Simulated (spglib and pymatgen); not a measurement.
**ZrGe$_{2}$ in Cmcm**

Space group Cmcm (No. 63); a = 3.811 Å, b = 15.227 Å, c = 3.774 Å, α = β = γ = 90.00°

| atom | site | symmetry | x | y | z |
|---|---|---|---|---|---|
| Zr | 4c | m2m | 0.0000 | 0.1063 | 0.7500 |
| Ge | 4c | m2m | 0.0000 | 0.5576 | 0.2500 |
| Ge | 4c | m2m | 0.0000 | 0.2502 | 0.2500 |

### Question
Expand the sites to the full conventional cell.

### Answer
12 atoms, in fractional coordinates:

```tsv
atom	x	y	z
Zr	0.0000	0.1063	0.7500
Zr	0.0000	0.8937	0.2500
Zr	0.5000	0.3937	0.2500
Zr	0.5000	0.6063	0.7500
Ge	0.0000	0.4424	0.7500
Ge	0.0000	0.5576	0.2500
Ge	0.5000	0.0576	0.2500
Ge	0.5000	0.9424	0.7500
Ge	0.0000	0.2502	0.2500
Ge	0.0000	0.7498	0.7500
Ge	0.5000	0.2498	0.7500
Ge	0.5000	0.7502	0.2500
```

The structure is the DFT-relaxed one (GGA, GGA+U or r2SCAN) of Materials Project entry mp-2430. Analysis: spglib and pymatgen, 0.01 Å.
